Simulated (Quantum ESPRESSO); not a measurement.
Field gradients of ZrO₂ from the PAW reconstruction of the field gradient on a scalar-relativistic PBE ground state (a modified build of Quantum ESPRESSO, JTH datasets). The input of pw.x:

```
&CONTROL
  calculation = 'scf'
  prefix = 'x'
  pseudo_dir = './pseudo'
  outdir = './out'
  tprnfor = .true.
/
&SYSTEM
  ibrav = 0
  nat = 6
  ntyp = 2
  ecutwfc = 45
  ecutrho = 180
  occupations = 'fixed'
  nbnd = 28
/
&ELECTRONS
  conv_thr = 1e-11
/
ATOMIC_SPECIES
Zr 91.224 Zr.GGA_PBE-JTH.UPF
O 15.999 O.GGA_PBE-JTH.UPF
CELL_PARAMETERS angstrom
    3.600170000000     0.000000000000     0.000000000000
    0.000000000000     3.600170000000     0.000000000000
    0.000000000000     0.000000000000     5.225160000000
ATOMIC_POSITIONS crystal
Zr     0.000000000000     0.000000000000     0.000000000000
Zr     0.500000000000     0.500000000000     0.500000000000
O      0.000000000000     0.500000000000     0.309425267973
O      0.000000000000     0.500000000000     0.809425267973
O      0.500000000000     0.000000000000     0.190574732027
O      0.500000000000     0.000000000000     0.690574732027
K_POINTS automatic
6 6 5 0 0 0
```
The cell was made here from a computed Materials Project entry: O3 and its equivalents moved by 0.04 Å along (0.00, 0.00, 1.00), space group kept. The parent is ZrO2 in P4₂/nmc. Stability against distortions was not tested. The run has no spin polarisation.

Vzz is the sum of three terms, each taken along its main axis: the smooth valence density, the ions (nucleus and frozen core) with the augmentation charges of all other spheres, and the all-electron minus smooth density in the atom's own sphere. The split hangs on the datasets.  Cores are frozen. Against all-electron runs on small test molecules, this scheme's |Vzz| missed by −2 to +6 % on O. Zr had no test against all-electron runs.

```tsv
site	smooth valence density	ions and other spheres	own sphere	Vzz (a.u.)
Zr (atoms 1, 2)	0.036	-0.038	___	___
O (atoms 3, 4, 5, 6)	0.240	-0.225	___	___
```

Complete the blanks.


- Zr (atoms 1, 2), own sphere: 0.770
- Zr (atoms 1, 2), Vzz (a.u.): 0.768
- O (atoms 3, 4, 5, 6), own sphere: 0.093
- O (atoms 3, 4, 5, 6), Vzz (a.u.): 0.107
